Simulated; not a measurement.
Computed with DFT PBE, scalar-relativistic, plane waves, PAW. The screen uses 420 eV, coarse Γ-centred meshes (up to 0.6 Å⁻¹ on the start cell), Gaussian smearing of 0.2 eV, tolerances of 0.08 eV/Å and 0.8 GPa and 16 steps at most, with the symmetry of each start kept. No spin polarisation. Energies are free energies per atom, good to about 0.1 eV/atom between metallic cells, end volumes are rough, and groups of ends are read at 0.1 Å.

Two trial cells of Zr4Cl, not yet relaxed:

A.

```
Zr Cl
1.0
    -2.86689    2.86689    2.86689
     2.86689   -2.86689    2.86689
     2.86689    2.86689   -2.86689
Zr Cl
4 1
Direct
  0.00000 0.00000 0.50000
  0.00000 0.50000 0.00000
  0.50000 0.00000 0.00000
  0.50000 0.50000 0.50000
  0.00000 0.00000 0.00000
```

B.

```
Zr Cl
1.0
     6.02000    0.00000    0.00000
     0.00000    6.02000    0.00000
     0.00000    0.00000    5.40000
Zr Cl
8 2
Direct
  0.82500 0.67500 0.74500
  0.82500 0.32500 0.25500
  0.32500 0.82500 0.74500
  0.67500 0.17500 0.74500
  0.17500 0.67500 0.25500
  0.32500 0.17500 0.25500
  0.67500 0.82500 0.25500
  0.17500 0.32500 0.74500
  0.50000 0.50000 0.00000
  0.00000 0.00000 0.00000
```

Question: Does the order of the two change on relaxation?

Answer: As given, B is lower by 0.67 eV/atom. Relaxed, B is lower by 0.58 eV/atom, so the order holds. A goes from Im-3m at 18.9 Å³/atom to Im-3m at 22.7 Å³/atom and gains 0.23 eV/atom. B goes from P4/nbm at 19.6 Å³/atom to P4/nbm at 21.6 Å³/atom and gains 0.14 eV/atom. The closest pair in A goes from Zr–Cl at 2.48 Å to Zr–Cl at 2.64 Å. The closest pair in B goes from Zr–Cl at 2.61 Å to Zr–Zr at 2.74 Å. At the end: counting Zr atoms around Cl (those within 1.25 times the shortest such distance or 1.15 times the sum of covalent radii), A and B both have Cl 8. The lowest end among all the guesses of this search lies 0.25 eV/atom under the better of the two.

Timing: of two of the runs behind this (PBE cell relaxation; inputs of 5 to 10 atoms), the shorter took 7.8 s of wall time and the longer 34 s, on one thread of Intel Xeon 6975P-C (Granite Rapids). Launch command: `dft run input.yaml --threads 1 --pin off --max-ram 2560MiB --backend cpu --events-out ev --progress --plain --runs-dir out`. The hosts were shared, and the program was a development build.
